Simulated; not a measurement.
Monolayer W2CF2 (M2XT2 MXene (fcc sites)-type, P-3m1 in the vacuum cell, 5 atoms) under equal strain ε along x and y, atoms relaxed, the unnamed program at the PBE level (PAW). Strained cells keep size and symmetry, so buckling is not allowed; words on stability below refer to the unstrained layer.

| ε (%) | tension xx (N/m) |
|---|---|
| -4 | -14.50 |
| -2 | ? |
| 0 | 0.00 |
| 2 | 5.85 |
| 4 | 8.33 |

**Question.** Fit the shown tensions and predict the withheld one.

**Answer.** A parabola gives σ = 0.40 + 288.7ε + (-2136)ε² N/m, whose slope estimates C11 + C12. At ε = -0.02 that is -6.23 N/m. The run itself gave -6.76 N/m.

The layer was typed in or built on a layer type; whether it exists free-standing was not checked. The cell was relaxed with PBE under the symmetry of its start. At this level the flat layer is dynamically unstable (imaginary phonons). The run is not spin-polarised. No Hubbard U is applied. Scalar-relativistic: spin–orbit coupling is off unless named, which matters more the heavier the elements.

Potentials: the later of the program's two PAW sets.
